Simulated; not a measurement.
CdO (rock salt)

```
CdO
1.0
    0.00000     2.35307     2.35307
    2.35307     0.00000     2.35307
    2.35307     2.35307     0.00000
O Cd
1 1
Direct
  0.00000   0.00000   0.00000
  0.50000   0.50000   0.50000
```

The volume is varied about the relaxed value V₀ at fixed cell shape. Symmetry pins the atoms to their sites.

All values below come from r2SCAN (plane waves to 500 eV, PAW, scalar-relativistic). k mesh 12×12×12 (Γ-centred), Fermi-Dirac smearing 0.05 eV. Energies are smeared free energies. CdO was relaxed with its symmetry unable to fall. ΔE is measured from the relaxed starting cell.

```
V (Å³/atom)  ΔE (meV/atom)
-----------  -------------
10.944               214.9
11.361               128.1
11.778                67.3
12.195                28.0
12.612                 6.6
13.029                 0.0
13.446                 5.8
13.863                22.0
14.279                46.8
14.696                78.7
15.113               116.5
```

### Question
What is the fitted pressure derivative B₀′?

### Answer
4.7.

### Question
What bulk modulus B₀ follows from a third-order Birch-Murnaghan fit?

### Answer
148 GPa. Check by three points about V = 13.029 Å³/atom, step 0.417: d²E/dV² ≈ (6.6 − 2·0.0 + 5.8) meV / 0.417² = 0.0713 eV/Å⁶, and V·d²E/dV² × 160.2 = 149 GPa.

(A scan under strain: stresses follow from slopes of the energy per volume, elastic moduli from its curvatures.)
